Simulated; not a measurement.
An input:

Input:
```yaml
crystal:
  lattice:
    - [3.1404845328, 0.0, 0.0]
    - [-1.5702422664, 2.7197393856, 0.0]
    - [0.0, 0.0, 15.410225]
  atoms:
    - { symbol: Zn, position: [0.0, 0.0, 0.0] }
    - { symbol: Zn, position: [0.0, 0.0, 0.5] }
    - { symbol: Zn, position: [0.6666666667, 0.3333333333, 0.83325] }
    - { symbol: Zn, position: [0.3333333333, 0.6666666667, 0.33325] }
    - { symbol: Zn, position: [0.6666666667, 0.3333333333, 0.1665] }
    - { symbol: Zn, position: [0.3333333333, 0.6666666667, 0.6665] }
    - { symbol: O, position: [0.0, 0.0, 0.8746] }
    - { symbol: O, position: [0.0, 0.0, 0.3746] }
    - { symbol: O, position: [0.6666666667, 0.3333333333, 0.70785] }
    - { symbol: O, position: [0.3333333333, 0.6666666667, 0.20785] }
    - { symbol: O, position: [0.6666666667, 0.3333333333, 0.0415] }
    - { symbol: O, position: [0.3333333333, 0.6666666667, 0.5415] }
kpoints:
  mp_grid: { grid: [9, 9, 2] }
basis: { xc_grid: 2 }
hamiltonian:
  xc: pbesol
  pseudopotentials: { kind: paw }
scf:
  occupations: { method: gaussian, width: 0.05 }
relax:
  f_tol: 0.02
  max_steps: 150
  cell: {}
output: { eigenvalues: true }
```

**Question.** How many symmetry operations and irreducible k-points will the run report?

**Answer.** 12 operations, 24 of 162 k-points.

**Question.** With a cutoff of 420 eV, how many plane waves at Γ?

**Answer.** 2547.

It took around 3 core-minutes (rough) on shared server cores.

Space group P6_3mc. A made-up cell: these elements were put on the sites of a structure type. Its sites differ from those of the usual phase in this space group: another stacking or structure type. The PBEsol relaxation kept the symmetry of its start; its stability against distortions is not shown here.

Potentials: the later of the program's two PAW sets.

The program is a plane-wave DFT code.
